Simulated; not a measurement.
One crystal and one scan (scan of one atom of the cell) at two levels, PBEsol (plane waves to 420 eV, PAW, scalar-relativistic) and PBE (plane waves to 420 eV, PAW, scalar-relativistic), each from its own relaxed cell and on its own mesh. The cell shown is that of PBEsol.

Sn (beta-Sn type, space group I4_1/amd)

```yaml
crystal:
  lattice:
    - [-2.91656, 2.91656, 1.57902]
    - [2.91656, -2.91656, 1.57902]
    - [2.91656, 2.91656, -1.57902]
  atoms:
    - { symbol: Sn, position: [0.75000, 0.25000, 0.50000] }
    - { symbol: Sn, position: [0.00000, 0.00000, 0.00000] }
```

In each cell atom 1 (Sn, nearest neighbour Sn at 3.022 Å; its periodic images, 3.16 Å or more away, move with it) moves by s·(1.000, 0.000, 0.000) (along Cartesian x), the rest being held.

E stands for the smeared free energy. Sn was relaxed with its symmetry unable to fall. The PAW data are the program's earlier set. With partly filled bands, energies and forces of such displacements shift with the k mesh and the smearing. Percentages come from the unrounded values.

Results of PBEsol:

| Item | Value |
|---|---|
| Lattice constant a (Å) | 5.833 |
| Lattice constant c (Å) | 3.158 |
| Relaxed volume (Å³/atom) | 26.86 |
| Force constant k = d²E/ds² at s = 0 (finite differences) (eV/Å²) | 3.86 |
| Shape of the curve | a single well with its minimum at or next to zero displacement |

**Question.** What does PBE give for the same quantities?

**Answer.** 
```tsv
quantity	PBE	PBEsol − PBE
Lattice constant a (Å)	5.947	-0.114 (-1.9 %)
Lattice constant c (Å)	3.212	-0.054 (-1.7 %)
Relaxed volume (Å³/atom)	28.40	-1.54 (-5.4 %)
Force constant k = d²E/ds² at s = 0 (finite differences) (eV/Å²)	3.19	+0.67 (+21 %)
```

PBEsol gives the higher value for: force constant k = d²E/ds² at s = 0. PBEsol gives the lower value for: lattice constant a; lattice constant c; relaxed volume. Both give the same shape of the curve: a single well with its minimum at or next to zero displacement. Neither level is exact: the differences show how much the result hangs on the functional.

(For displaced atoms, the force is minus the slope of the energy, and its curvature is a force constant, which sets phonon frequencies.)
